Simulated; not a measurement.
## Computed properties of Co

Co:
```yaml
crystal:
  lattice:
    - [2.29221, 0.00000, 0.00000]
    - [0.00000, 2.29221, 0.00000]
    - [0.00000, 0.00000, 2.29221]
  atoms:
    - { symbol: Co, position: [0.00000, 0.00000, 0.00000], spin: 1.7 }
```

Space group Pm-3m (No. 221), simple cubic; conventional cell a = b = c = 2.292 Å, α = β = γ = 90.00°.

Method: DFT-PBEsol with PAW potentials. Geometry: relaxed at this level of theory. Other levels are named where they apply.

### Cell and energy

| Quantity | Value |
|---|---|
| Volume per atom | 12.04 Å³ |
| Density | 8.13 g/cm³ |

### Electronic structure

| Item | Result |
|---|---|
| Electronic character | metallic (no gap) |
| Density of states at the Fermi level | 1.7 states/eV per atom (mean over ±0.08 eV) |

### Magnetism

| Item | Result |
|---|---|
| Magnetic order | ferromagnetic |
| Net moment | 1.72 μB per atom |

### Mechanics

| Item | Value |
|---|---|
| Bulk modulus (Birch–Murnaghan fit) | 153 GPa |
| Pressure derivative B′ | 5.2 |
| Elastic constants (relaxed ions, GPa) | C11 = 316, C12 = 75.3, C44 = -50.1 |
| Mechanical stability | unstable (C has a negative eigenvalue) |

The cell is a constructed one: a structure type filled with these elements; neither database checked (COD, Materials Project) lists it. It is not the phase usual at ambient conditions (space group No. 194). The cell was relaxed with PBEsol under the symmetry of its start. Spin order of the final state: ferromagnetic, chosen from 3 collinear starts compared on coarse meshes (ties went to the first, and starts can fall back to one state), not a proven ground state. As this level gives no gap, shear constants depend on the k-mesh and smearing (Fermi–Dirac, 0.1 eV here). On the denser mesh and wider smearing of the elastic run this cell carries a stress of 0.5 GPa.

Potentials: the later of the program's two PAW sets.
